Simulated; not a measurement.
TiCdO₃ in space group R-3 (No. 148; Ti on 6c, Cd on 6c, O on 18f) at seven volumes, plane-wave PAW PBEsol, shape and atoms relaxed at each. One row is withheld.

| V (Å³/atom) | P (GPa) | gap on the k-mesh (eV) |
|---|---|---|
| 10.640 | ? | ? |
| 10.991 | 11.37 | 3.17 |
| 11.342 | 5.29 | 3.11 |
| 11.693 | 0.01 | 3.03 |
| 12.044 | -4.50 | 2.94 |
| 12.394 | -8.30 | 2.79 |
| 12.745 | -11.45 | 2.63 |

Q: Fit the shown pressures and predict the withheld one.

A: P = (3/2)B₀(x^(7/2) − x^(5/2))[1 + (3/4)(B′ − 4)(x − 1)] with x = (V₀/V)^(2/3). Least squares on the six rows gives V₀ = 11.693 Å³/atom, B₀ = 161 GPa, B′ = 4.37. At V = 10.640, x = 1.0649 and P = 18.68 GPa. The run itself gave 18.24 GPa.

Q: Do the same for the gap.

A: A parabola in y = ln(V/V₀) gives E_g = 3.04 + (-3.2)y + (-18)y² eV; at y = -0.0944 that is 3.18 eV. The run gave 3.22 eV, slightly above the parabola, which is extrapolated here beyond the volumes it was fitted to.

The workflow started from a Materials Project entry (that database holds measured and hypothetical structures alike); the Crystallography Open Database files this formula in space group No. 148, but the cells were not matched. Its standing as an ambient phase is unchecked. The cell was relaxed with PBEsol under the symmetry of its start; its stability against distortions is not shown here. The run is not spin-polarised. Spin–orbit coupling is left out wherever it is not named.

Potentials: the later of the program's two PAW sets.
